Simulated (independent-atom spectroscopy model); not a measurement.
# Angle-resolved photoemission from 0.39 nm GaN on GaAs

Simulated: angle-resolved photoelectron peak ratio of a uniform film on a substrate, with effective attenuation lengths from TPP-2M inelastic mean free paths (nominal band gaps) corrected for elastic scattering by the single-scattering albedo, Dirac-Hartree-Slater cross sections, magic-angle geometry in the dipole approximation. Angles are from the surface normal. Film GaN (5.66 g/cm³) on GaAs (5.32 g/cm³), photon energy 1253.6 eV, peaks N 1s (film) and As 3p3/2 (substrate).

Attenuation lengths: 1.42 nm for the film peak in the film, 1.78 nm for the substrate peak in the film and 1.98 nm in the substrate.

The ratio is R = R∞·[1 − exp(−d/(L_f cos θ))]/exp(−d/(L_s cos θ)), with L_f and L_s the first two lengths and R∞ = 0.9725 the ratio of the bulk signals, which holds the third.

```csv
emission angle (°),film/substrate ratio
0,0.291
10,0.296
20,0.312
30,0.341
40,0.391
45,0.427
50,0.476
55,0.543
```
